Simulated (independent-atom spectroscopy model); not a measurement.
Simulated microprobe data: single-scattering Monte Carlo (8000 tracks, Dirac elastic cross sections, Joy-Luo stopping), k-ratios against notional pure-element standards, absorption on the way out, no fluorescence or Coster-Kronig feeding. H to Be give no line.

Q: At 20 keV and take-off angle 40° a compound of density 7.066 g/cm³ gives the k-ratios Co Kα 0.248, Ni Kα 0.128, Se Lα 0.404. It holds only these elements. What is its simplest formula?

A: The composition follows by iterating the matrix correction: Co₂NiSe₄, with mass fractions Co 23.9 %, Ni 11.9 %, Se 64.1 %. The matrix corrections, mass fraction over k-ratio, are Co 0.97, Ni 0.93, Se 1.59; the escaping fractions of the generated X-rays are Co 0.96, Ni 0.97, Se 0.41.

Run: 0.61 s of CPU time on 1 thread of Intel(R) Xeon(R) Processor @ 2.60GHz (shared host), peak memory 0.87 GiB. The time includes the standards where they had not yet been cached.
